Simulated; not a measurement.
## A decomposition energy, worked out: Ta3Al2N5

These are results of DFT PBE, scalar-relativistic, plane waves, PAW, not measurements. All cells share a 420 eV cutoff and Γ-centred k meshes spaced at most about 0.3 Å⁻¹ (about 0.25 or finer for metals, 2π included). No spin polarisation.

Energies over the elements count from the elements' standard structures at the same level (N₂ as a molecule), with no fitted energy shifts.

All energies are static (0 K, no zero-point motion). Spin–orbit coupling, which can matter for Ta, is left out.

A trial structure of Ta3Al2N5 (reached from: Ta and Al ordered on tungsten carbide sites; relaxed: space group P-6m2 (No. 187), a = 2.921 Å, c = 13.869 Å) has a formation energy of -0.900 eV/atom. At its composition the lowest mixture among the elements and 11 reference phases computed alike (others may be missing) consists of these:

```csv
phase,source,ΔE_f (eV/atom)
AlN (P6_3mc),COD,-1.368
TaN (P-62m),Materials Project,-1.164
```

Task: Write the balanced decomposition and find its energy per atom, per formula unit and per mole of formula units.

Result: Balancing Ta, Al and N gives Ta3Al2N5 → 2 AlN + 3 TaN. The left side holds 10 atoms, and the products take 4/10 (AlN) and 6/10 (TaN) of them. The mixture therefore lies at 4/10 × (-1.368) + 6/10 × (-1.164) = -1.246 eV/atom. The reaction energy is -1.246 − (-0.900) = -0.346 eV/atom. Times 10 atoms that is -3.460 eV per Ta3Al2N5, and times 96.485 it is -334 kJ per mole of Ta3Al2N5. Decomposition is downhill, so the trial structure is unstable against this mixture.
